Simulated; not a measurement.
A starting guess for SiS₂:

```
CELL_PARAMETERS angstrom
      4.41878     0.00000     0.00000
      0.00000     5.39309     0.00000
      0.00000     0.00000     3.36673
ATOMIC_POSITIONS crystal
  Si 0.00000 0.00000 0.00000
  Si 0.50000 0.50000 0.50000
  S  0.20040 0.37870 0.00000
  S  0.70040 0.12130 0.50000
  S  0.29960 0.87870 0.50000
  S  0.79960 0.62130 0.00000
```

Task: What pressure and largest force component does plane-wave PAW PBE find here?

Result: 31.1 GPa and 2.83 eV/Å.

Task: Cell and atoms are relaxed under the start's symmetry. What changes?

Result: The volume grows by 30.8 % and the energy changes by -761 meV/atom; space group Pnnm. Structure at the end of this first relaxation, on a coarse k-mesh:
```
CELL_PARAMETERS angstrom
      5.39641     0.00000     0.00000
      0.00000     5.87688     0.00000
      0.00000     0.00000     3.30954
ATOMIC_POSITIONS crystal
  Si 0.00000 0.00000 0.00000
  Si 0.50000 0.50000 0.50000
  S  0.26979 0.35050 0.00000
  S  0.76979 0.14950 0.50000
  S  0.23021 0.85050 0.50000
  S  0.73021 0.64950 0.00000
```

The cell is a constructed one: a structure type filled with these elements; neither database checked (COD, Materials Project) lists it. COD files the formula under space group No. 72, 122, so this cell is another polymorph or a model. Whether it is the stable phase at ambient conditions was not checked. Symmetry was held in the PBE relaxation; whether a distortion lowers the energy is not shown.

Potentials: the later of the program's two PAW sets.
